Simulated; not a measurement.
Molecular dynamics of ThAl4C4

Method: PBE, scalar-relativistic; no spin polarisation; PAW, 420 eV, 5×5×5 k-mesh, Gaussian smearing of 0.05 eV; PAW files: the program's generated set soft_2.

The chain of runs began from a structure of the Materials Project database, expanded in volume; all values here are this work's own. Such entries can be computed or ordered models and not known phases.

A 2×1×1 supercell of the relaxed crystal (18 atoms) starts from its ideal positions with Maxwell–Boltzmann velocities for 600 K; NVT with a Langevin thermostat, time step 1.5 fs.

```xyz
18
Lattice="-8.246 8.246 3.344 4.123 -4.123 1.672 4.123 4.123 -1.672" Properties=species:S:1:pos:R:3 pbc="T T T"
Al    2.956    1.476    0.000
Al    1.167    2.647    1.672
Al    1.476    5.290    0.000
Al    2.647   -1.167    1.672
C     2.074    0.734    1.672
C     2.049    3.389    0.000
C     4.857    2.049    0.000
C    -0.734    2.074    1.672
Th    0.000    0.000    3.344
Al   -1.167    5.599    1.672
Al   -2.956    6.770    3.344
Al   -2.647    9.413    1.672
Al   -1.476    2.956    3.344
C    -2.049    4.857    3.344
C    -2.074    7.512    1.672
C     0.734    6.172    1.672
C    -4.857    6.197    3.344
Th   -4.123    4.123    5.016
```

Problem. How do temperature, potential energy and pressure develop over the first steps?

Solution. Kinetic energy flows into the lattice: the temperature goes from 567 K to a minimum of 268 K at 13.5 fs and stands at 322 K after 30 fs, with the potential energy 56 meV/atom over the start. Starting from the bottom of their wells, the modes swing together and trade kinetic for potential energy, and the thermostat adds or takes energy besides: kinetic plus potential energy has changed by 24 meV/atom at the last step. On so few atoms its random kicks make the temperature jump from step to step. The run is far too short for thermal averages. The temperature counts 3N degrees of freedom, and the pressure holds the kinetic part.

| t (fs) | T (K) | E_pot − E_pot(0) (meV/atom) | P (GPa) | rms shift (Å) |
| --- | --- | --- | --- | --- |
| 0.0 | 567 | 0.0 | 0.63 | 0.000 |
| 1.5 | 565 | 1.4 | 0.65 | 0.014 |
| 3.0 | 539 | 5.3 | 0.72 | 0.027 |
| 4.5 | 419 | 10.8 | 0.74 | 0.039 |
| 6.0 | 392 | 17.0 | 0.86 | 0.049 |
| 7.5 | 337 | 23.3 | 0.95 | 0.059 |
| 9.0 | 317 | 29.0 | 1.07 | 0.068 |
| 10.5 | 281 | 33.9 | 1.14 | 0.076 |
| 12.0 | 276 | 37.8 | 1.21 | 0.083 |
| 13.5 | 268 | 40.9 | 1.24 | 0.089 |
| 15.0 | 273 | 42.7 | 1.23 | 0.094 |
| 16.5 | 317 | 43.0 | 1.22 | 0.099 |
| 18.0 | 331 | 42.9 | 1.15 | 0.103 |
| 19.5 | 354 | 42.8 | 1.10 | 0.107 |
| 21.0 | 367 | 42.9 | 1.05 | 0.111 |
| 22.5 | 367 | 43.5 | 1.02 | 0.115 |
| 24.0 | 332 | 44.7 | 0.98 | 0.118 |
| 25.5 | 348 | 46.4 | 1.02 | 0.122 |
| 27.0 | 330 | 48.8 | 1.08 | 0.125 |
| 28.5 | 334 | 51.9 | 1.20 | 0.129 |
| 30.0 | 322 | 55.8 | 1.34 | 0.133 |

Positions (Å) and forces (eV/Å) at t = 21.0 fs:

```xyz
18
Lattice="-8.246 8.246 3.344 4.123 -4.123 1.672 4.123 4.123 -1.672" Properties=species:S:1:pos:R:3:forces:R:3 pbc="T T T"
Al    3.031    1.394   -0.065   -0.982    0.521    0.352
Al    1.098    2.679    1.631    0.540   -1.005    1.022
Al    1.289    5.235   -0.013    1.155   -0.269   -0.176
Al    2.658   -1.168    1.637    0.104   -0.148    0.380
C     2.235    0.769    1.706   -0.135   -0.101   -0.311
C     1.939    3.288    0.022    0.352    1.354   -0.865
C     4.867    2.080   -0.059    0.189   -0.011    0.116
C    -0.778    1.951    1.659    0.474    0.235   -0.242
Th   -0.012   -0.013    3.382    0.300    0.399   -0.654
Al   -1.062    5.747    1.712   -1.171   -1.331   -0.608
Al   -2.962    6.734    3.316    0.387    0.311    0.114
Al   -2.573    9.406    1.637   -0.391    0.513    0.417
Al   -1.491    2.912    3.305    0.306    0.839   -0.474
C    -2.026    4.906    3.260    0.380   -1.128    0.473
C    -2.002    7.562    1.692   -0.468   -0.498   -0.334
C     0.819    6.215    1.704   -0.825   -0.157   -0.411
C    -4.825    6.177    3.262   -0.280    0.115    0.565
Th   -4.130    4.137    5.021    0.065    0.361    0.635
```

It ran for 4 min on 8 threads of Arm Neoverse V2 (shared host), peak memory 1.7 GiB.

Scalar-relativistic only: spin–orbit splittings of the heavy atoms' levels are missing. The k-mesh is coarse, so small energy differences aren't converged.
